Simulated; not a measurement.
Input file for the program:

Input:
```yaml
crystal:
  lattice:
    - [1.412856878, 0.8157132988, 5.9181294288]
    - [-1.412856878, 0.8157132988, 5.9181294288]
    - [0.0, -1.6314265977, 5.9181294288]
  atoms:
    - { symbol: Pd, position: [0.0, 0.0, 0.0] }
    - { symbol: Co, position: [0.5, 0.5, 0.5] }
    - { symbol: O, position: [0.1126394696, 0.1126394696, 0.1126394696] }
    - { symbol: O, position: [0.8873605304, 0.8873605304, 0.8873605304] }
kpoints:
  mp_grid: { grid: [17, 17, 17] }
  band_path:
    path:
      - [[0.0, 0.0, 0.0], [0.5, 0.5, 0.5], [0.82066805, 0.17933195, 0.5]]  # Γ-T-H_2
      - [[0.5, -0.17933195, 0.17933195], [0.5, 0.0, 0.0], [0.0, 0.0, 0.0], [0.339665975, -0.339665975, 0.0]]  # H_0-L-Γ-S_0
      - [[0.660334025, 0.0, 0.339665975], [0.5, 0.0, 0.5], [0.0, 0.0, 0.0]]  # S_2-F-Γ
    npoints: 16
hamiltonian:
  xc: r2scan
  pseudopotentials: { kind: paw }
scf:
  n_extra_bands: 8
  convergence: { dr2_threshold: 0.0000000001 }
  occupations: { method: gaussian, width: 0.05 }
checkpoint: { write: metal.run }
output:
  forces: true
  stress: true
  eigenvalues: true
  cutoff_correction: 700 eV
  dos:
    e_range: [-15.0, 12.0]
    de: 0.05
    nscf_kmesh: { grid: [25, 25, 25] }
    projected: { site_lists: { cell: [Co, O, Pd] } }
```

Output (shortened):

```
basis.fft_grid_basis auto: the FFT boxes are laid along the combinations [[1, 0, -1], [0, 1, -1], [0, 0, 1]] of the cell's own vectors, 2.826, 2.826 and 6.139 …
Pseudopotential: Pd, paw, valence charge 18
Pseudopotential: Co, paw, valence charge 17
Pseudopotential: O, paw, valence charge 6
Functional definition: r2SCAN
Crystal: 4 atoms, lattice volume = 40.923 Å³
Basis set: ecut = 500 eV, 1023 PW (Γ), FFT grids on a1−a3, a2−a3, a3, exchange–correlation on 96×96×180 points (64 copies of the dense FFT grid, shifted against one another)
Bands: 32, of which v1, the nominal top of the filled ones, is band 24 counted from 1 (23 counted from 0)
Symmetry: 12 space group operations
Space group: R-3m (ITA 166), of the structure as read, at distance tolerance 3.4e-5 Å
k-points: 489 of 4913
SCF iter   1: F=—  HF=-13253.394783 eV  |F-HF|=—  |Δ(HF+E_count)|=         —  Δρ=2.08e-2  dr2=1.16e-1  dr2_τ=2.79e-1  ethr=1.77e-3  ⟨swp⟩=6.1  Hψ=65295  notcnv=0  defer=27
preconditioner: auto → Kerker (q_TF=auto, 2.792 Å⁻¹)
SCF iter   2: F=—  HF=-13253.547250 eV  |F-HF|=—  |Δ(HF+E_count)|=   1.52e-1  Δρ=1.69e-2  dr2=6.20e-2  dr2_τ=3.62e-3  ethr=2.46e-4  ⟨swp⟩=2.1  Hψ=29456  notcnv=0  defer=1908
SCF iter   3: F=—  HF=-13253.543891 eV  |F-HF|=—  |Δ(HF+E_count)|=   3.36e-3  Δρ=7.79e-3  dr2=1.41e-2  dr2_τ=1.03e-3  ethr=1.32e-4  ⟨swp⟩=2.0  Hψ=18181  notcnv=0  defer=1908
SCF iter   4: F=—  HF=-13253.544634 eV  |F-HF|=—  |Δ(HF+E_count)|=   7.43e-4  Δρ=2.95e-3  dr2=2.31e-3  dr2_τ=1.59e-4  ethr=2.99e-5  ⟨swp⟩=1.5  Hψ=16049  notcnv=0  defer=1908
SCF iter   5: F=—  HF=-13253.544713 eV  |F-HF|=—  |Δ(HF+E_count)|=   7.90e-5  Δρ=8.30e-4  dr2=4.83e-4  dr2_τ=1.69e-5  ethr=4.91e-6  ⟨swp⟩=1.8  Hψ=20263  notcnv=0  defer=1907
SCF iter   6: F=—  HF=-13253.544711 eV  |F-HF|=—  |Δ(HF+E_count)|=   2.47e-6  Δρ=4.49e-4  dr2=1.73e-4  dr2_τ=2.93e-6  ethr=1.03e-6  ⟨swp⟩=1.5  Hψ=17187  notcnv=0  defer=1907
SCF iter   7: F=—  HF=-13253.544693 eV  |F-HF|=—  |Δ(HF+E_count)|=   1.76e-5  Δρ=1.99e-4  dr2=1.78e-5  dr2_τ=8.61e-7  ethr=3.67e-7  ⟨swp⟩=2.2  Hψ=18833  notcnv=0  defer=1907
SCF iter   8: F=—  HF=-13253.544686 eV  |F-HF|=—  |Δ(HF+E_count)|=   7.32e-6  Δρ=1.23e-4  dr2=6.07e-6  dr2_τ=2.50e-7  ethr=3.78e-8  ⟨swp⟩=2.0  Hψ=19939  notcnv=0  defer=1907
SCF iter  13: F=-13253.544683 eV  HF=-13253.544683 eV  |F-HF|=1.09e-11  |Δ(HF+E_count)|=  6.91e-11  Δρ=3.28e-7  dr2=2.67e-11  dr2_τ=1.77e-12  ethr=1.00e-12  ⟨swp⟩=8.9  Hψ=65583  notcnv=0
SCF 1 converged in 13 iterations: F = -13253.544683 eV  dr2 = 2.67e-11
NSCF: frozen V_eff on 115 k-points
NSCF: frozen V_eff on 1469 k-points
SCF converged after 13 iterations
Free energy (F): -13253.544683 eV
Harris-Foulkes:  -13253.544683 eV  (|F-HF|=1.09e-11)
Internal energy: -13253.542359 eV  (E = F + TS)
E sigma→0 (E₀):  -13253.543521 eV
Entropy (-TS):   -0.002324 eV (-0.581 meV/atom)
Estimated correction to a cutoff of 700 eV: -0.017459 eV
Fermi energy:    14.845326 eV
--- Per-component energies (eV) ---
  E_band       = -541.350753
  E_kinetic    = 1317.592670
  E_local      = -6008.313322  (includes V_loc(G=0)·N_el)
  E_nonlocal   = 769.296783
  E_hartree    = 2463.043059
  E_xc         = -463.121355
  E_vxc        = -669.997257  (∫ρ·V_xc dr)
  E_paw        = -5612.090147  (= ΣΔE_a)
  E_vpaw       = -920.207641  (= ΣTr[D̂ρ^β])
  E_aug_tail   = 0.002333  (compensation charges beyond the density's cutoff)
  E_vtau       = 44.189829  (kinetic-family band-sum trace: ∫τ·v_τ [+ j·A + Jᵃ·Aᵃ] dr)
  E_ewald      = -5719.141206
  E_core_change = -0.811175  (= ΣΔE_core)
  E_smearing   = -0.002324  (= −TS)
  E_closure    =  0.000000  (closes the sum)
  Σ components = -13253.544683   (vs F -13253.544683, Δ=0.00e0)
  [band-id]    e_kinetic+e_local+e_nonlocal+2·e_hartree+e_vxc+e_vpaw+e_augmentation_tail+e_vtau = -541.350485   (vs E_band -541.350753, Δ=2.68e-4)
--- Forces (eV/Å), atoms counted from 1 ---
  atom   1  Pd     0.00000000     0.00000000     0.00000000
  atom   2  Co     0.00000000     0.00000000     0.00000000
  atom   3  O      0.00000000     0.00000000     0.00041692
  atom   4  O      0.00000000     0.00000000    -0.00041692
  max |Σ_I F_I| component: 0.0 eV/Å
--- Stress (GPa, compression-positive) ---
       -0.000205       0.000000       0.000000
        0.000000      -0.000205       0.000000
        0.000000       0.000000      -0.002376
  P = ⅓ Tr σ = -0.0009 GPa (-0.009 kbar)
--- Band table (eV; the first three rows and the last of 489) ---
  k-point 0: bands = ["-84.2990", "-72.1605", "-46.1595", "-46.1595", "-46.0974", "-37.3916", "-36.7510", "-36.7510", "-7.4647", "-5.5276", "5.8684", "8.4179", "8.4179", "9.5525", "10.6923", "11.7788", "11.7788", "11.9890", "11.9890", "12.6493", "12.6493", …
  k-point 1: bands = ["-84.2988", "-72.1597", "-46.1621", "-46.1601", "-46.0970", "-37.3906", "-36.7593", "-36.7531", "-7.4233", "-5.5253", "5.9159", "8.3043", "8.4411", "9.6274", "10.7968", "11.5132", "11.6142", "11.9652", "12.0692", "12.6904", "12.7020", …
  k-point 2: bands = ["-84.2981", "-72.1571", "-46.1694", "-46.1618", "-46.0958", "-37.3878", "-36.7831", "-36.7590", "-7.3024", "-5.5191", "6.0530", "8.0389", "8.5081", "9.7949", "10.9050", "11.1038", "11.2888", "11.8817", "12.2655", "12.6246", "12.7514", …
  k-point 488: bands = ["-84.2988", "-72.1597", "-46.1621", "-46.1601", "-46.0970", "-37.3907", "-36.7594", "-36.7531", "-7.2650", "-5.7729", "7.0794", "8.2055", "8.5560", "9.0888", "9.7660", "10.8911", "11.0302", "11.9584", "12.0655", "12.7642", "12.7789", …
```

Cost: roughly 4 core-minutes on shared cores.

The cell was relaxed with r²SCAN under the symmetry of its start. No spin polarisation was allowed. No Hubbard U is applied. Delafossite PdCoO₂ is known to be a non-magnetic metal, with low-spin Co³⁺. Scalar-relativistic: spin–orbit coupling is off unless named, which matters more the heavier the elements.

Potentials: the later of the program's two PAW sets.

The program is a plane-wave DFT code.
